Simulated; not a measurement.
Data:

LaTiHO2:
```yaml
crystal:
  lattice:
    - [3.97131, 0.00000, 0.00000]
    - [0.00000, 3.97131, 0.00000]
    - [0.00000, 0.00000, 3.62911]
  atoms:
    - { symbol: La, position: [0.50000, 0.50000, 0.50000] }
    - { symbol: Ti, position: [0.00000, 0.00000, 0.00000] }
    - { symbol: O, position: [0.50000, 0.00000, 0.00000] }
    - { symbol: O, position: [0.00000, 0.50000, 0.00000] }
    - { symbol: H, position: [0.00000, 0.00000, 0.50000] }
```

This is the PBEsol-relaxed structure.

Q: All from PBEsol (plane waves, PAW), unless another level is named. Predict the bulk modulus (Birch–Murnaghan fit).

A: 1570 kbar.

Q: Predict the highest zone-centre frequency.

A: 1799 cm⁻¹.

Space group P4/mmm. The start of the workflow was typed in or built on a structure type; neither database checked (COD, Materials Project) lists it. Whether it is the stable phase at ambient conditions was not checked. The cell was relaxed with PBEsol under the symmetry of its start; whether a distortion lowers the energy is not shown. The workflow began spin-polarised and lost its moments. The compound may be a true metal, but semilocal functionals without U, or a wrong spin order, can also close a gap. As this level gives no gap, phonon frequencies hold no LO–TO term and depend on the k-mesh and smearing (Fermi–Dirac, 0.1 eV here). Spin–orbit coupling is left out wherever it is not named.

Potentials: the earlier of the program's two PAW sets. The files were generated under PBE; for other functionals the program regenerates the frozen cores, and for LDA and PBEsol the local potential too.
